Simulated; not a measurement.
A distorted cell of PbS (rock salt):

```
PbS
1.0
    0.00000     5.90270     5.90270
    2.95135     2.95135     5.90270
    2.95135     2.95135     0.00000
Pb S
2 2
Direct
  0.00093   0.49907   0.50093
  0.49907   0.50093   0.49907
  0.01412   0.98588   0.01412
  0.48588   0.01412   0.98588
```

All values below come from PBEsol (plane waves to 420 eV, PAW, scalar-relativistic). k mesh 10×10×10 (Γ-centred), Fermi-Dirac smearing 0.05 eV. Compression counts positive. PbS was relaxed with its symmetry unable to fall. Spin-orbit coupling is left out, though Pb is heavy. The relaxation of PbS began in P3_121 and ended in this group.

Predict the force on every atom, in eV/Å.


```tsv
atom	Fx	Fy	Fz
Pb1	0.000	-0.050	0.000
Pb2	0.000	0.050	0.000
S3	0.000	-0.110	0.000
S4	0.000	0.110	0.000
```

(For displaced atoms, the force is minus the slope of the energy, and its curvature is a force constant, which sets phonon frequencies.)
